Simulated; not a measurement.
**Energy ranking of PdPtSe2 structures**

Theory: DFT PBE, scalar-relativistic, plane waves, PAW. All cells share a 420 eV cutoff and Γ-centred k meshes spaced at most about 0.3 Å⁻¹ (about 0.25 or finer for metals, 2π included). No spin polarisation.

Formation energies are uncorrected and refer to the elements' standard structures at the same level.

All energies are static (0 K, no zero-point motion). Only the structures computed here compete, so a lower one can exist. The k mesh leaves some 4 meV/atom of noise in the energy of each metallic cell. Spin–orbit coupling, which can matter for Pt, is left out. The reference form of Se is held partly by dispersion forces, which this level lacks.

Invented guesses were relaxed alike, and ends that match in structure were merged. ΔE counts from the first row. Coordination counts Se atoms around Pd and Pt (those within 1.25 times the shortest such distance or 1.15 times the sum of covalent radii, 1.27 where that leaves under three; a plus sign parts nearer from farther groups). The ends were matched against large subsets of the Crystallography Open Database and the Materials Project, so a missing match doesn't prove that a structure is unreported.

```
 #                         reached from  type and space group  atoms  Å³/atom  coordination  ΔE (meV/atom)  gap on mesh (eV)  in databases
 1  a cell proposed by chemical analogy       P4_2/m (No. 84)     16     20.5    Pd 4, Pt 4              0              0.00      no match
 2  a cell proposed by chemical analogy       P4_2/m (No. 84)     16     20.4    Pd 4, Pt 4              2              0.00      no match
 3  a cell proposed by chemical analogy         Pmmm (No. 47)      4     22.4    Pd 4, Pt 4              9              0.00      no match
 4                          random cell       P-3m1 (No. 164)      4     19.0    Pd 6, Pt 6            128              0.00      no match
 5                          random cell         Amm2 (No. 38)      4     23.8    Pd 4, Pt 4            152              0.00      no match
 6                AgSbSe2 type (P4/mmm)      P4/mmm (No. 123)      4     18.5    Pd 6, Pt 6            206              0.00      no match
 7                 CaFeO2 type (P4/mmm)      P4/mmm (No. 123)      4     18.2    Pd 8, Pt 4            352              0.00      no match
 8                TlGaSe2 type (I4/mcm)      I4/mcm (No. 140)      8     17.5  Pd 8, Pt 4+4            381              0.00      no match
 9                DyAgSb2 type (P4/nmm)      P4/nmm (No. 129)      8     17.9  Pd 4+4, Pt 4            392              0.00      no match
10                CuSnPd2 type (P4/mmm)      P4/mmm (No. 123)      8     17.9  Pd 4, Pt 4+4            450              0.00      no match
```

The first two are tied within the noise. The first: Space group P4_2/m (No. 84), tetragonal, a = 6.831 Å, c = 7.021 Å. Pd has 4 Se at 2.49–2.51 Å; around Pt on a site of symmetry 2/m lie 4 Se at 2.45 Å; Pt on a site of symmetry -4 is surrounded by 4 Se at 2.48 Å; around Se lie 2 Pt at 2.45–2.48 Å and 2 Pd at 2.49–2.51 Å. Its energy over the elements is −0.31 eV/atom. Whether it is stable depends on the other phases of the system, which aren't compared here. An observed structure of this formula, if there is one, may be missing.

```
Pd Pt Se
1.0
     6.83080    0.00000    0.00000
     0.00000    6.83080    0.00000
     0.00000    0.00000    7.02070
Pd Pt Se
4 4 8
Direct
  0.25471 0.53015 0.50000
  0.74530 0.46985 0.50000
  0.46985 0.25471 0.00000
  0.53015 0.74530 0.00000
  0.00000 0.50000 0.00000
  0.50000 0.00000 0.50000
  0.00000 0.00000 0.75000
  0.00000 0.00000 0.25000
  0.80821 0.69338 0.77281
  0.19179 0.30662 0.77281
  0.80821 0.69338 0.22719
  0.19179 0.30662 0.22719
  0.69338 0.19179 0.27281
  0.69338 0.19179 0.72719
  0.30662 0.80821 0.27281
  0.30662 0.80821 0.72719
```

The second: Space group P4_2/m (No. 84), tetragonal, a = 6.824 Å, c = 6.997 Å. Pd on a site of symmetry 2/m is surrounded by 4 Se at 2.46 Å; Pd on a site of symmetry -4 is surrounded by 4 Se at 2.50 Å; around Pt lie 4 Se at 2.47–2.48 Å; Se is surrounded by 2 Pd at 2.46–2.50 Å and 2 Pt at 2.47–2.48 Å. Counting Se atoms around Pd and Pt, the first and the second both have Pd 4, Pt 4. Cells relaxed within their symmetry can be saddle points.
